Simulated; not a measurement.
RhSi (space group Pnma)

```
CELL_PARAMETERS angstrom
      5.53719     0.00000     0.00000
      0.00000     3.06103     0.00000
      0.00000     0.00000     6.36902
ATOMIC_POSITIONS crystal
  Si 0.18502 0.25000 0.44389
  Si 0.81498 0.75000 0.55611
  Si 0.31498 0.75000 0.94389
  Si 0.68502 0.25000 0.05611
  Rh 0.00310 0.25000 0.79812
  Rh 0.99690 0.75000 0.20188
  Rh 0.49690 0.75000 0.29812
  Rh 0.50310 0.25000 0.70188
```

E(V) scan at fixed shape, V₀ the volume above. The atoms relax within the cell's symmetry.

Calculation: PBEsol (plane waves to 420 eV, PAW, scalar-relativistic). k mesh 9×15×8 (Γ-centred), Fermi-Dirac smearing 0.05 eV. Energies are smeared free energies. Stress and pressure are positive under compression. With the shape held, the modulus is that of even scaling; a crystal free to change shape is softer. At this level RhSi is a metal, with 0.27 states/eV/atom at the Fermi level. RhSi is run without spin polarisation. RhSi was relaxed with its symmetry unable to fall. This structure of RhSi comes from the Materials Project and wasn't matched to a measured cell, so whether it has been observed is unchecked. The zero of ΔE is the relaxed starting cell. The last digit holds for this mesh only.

```
V (Å³/atom)  ΔE (meV/atom)
-----------  -------------
11.335               335.2
11.875               172.9
12.414            withheld
12.954                16.3
13.494                 0.0
14.034                14.0
14.574                51.8
15.113               108.5
15.653               179.6
```

Problem. Fit a third-order Birch-Murnaghan form (E₀, V₀, B₀, B₀′ free) to the given rows and predict ΔE at V = 12.414.

Solution. Least squares on the 8 given rows: ΔE = E₀ + (9V₀B₀/16)·y²·[2 + (B₀′ − 4)y], y = (V₀/V)^(2/3) − 1, with V₀ = 13.495 Å³/atom, B₀ = 221.9 GPa (160.2 GPa = 1 eV/Å³; the term in eV is multiplied by 1000), B₀′ = 4.77, E₀ = 0.19 meV/atom; root-mean-square residual 0.23 meV/atom. At 12.414 the fit gives 70.6 meV/atom; the calculation gives 70.6 meV/atom, the same to the digits shown. For the pressure the fit gives 22.6 GPa against the computed 22.7 GPa.

(Under strain, the slope of the energy per volume gives the stress and its curvature an elastic modulus.)
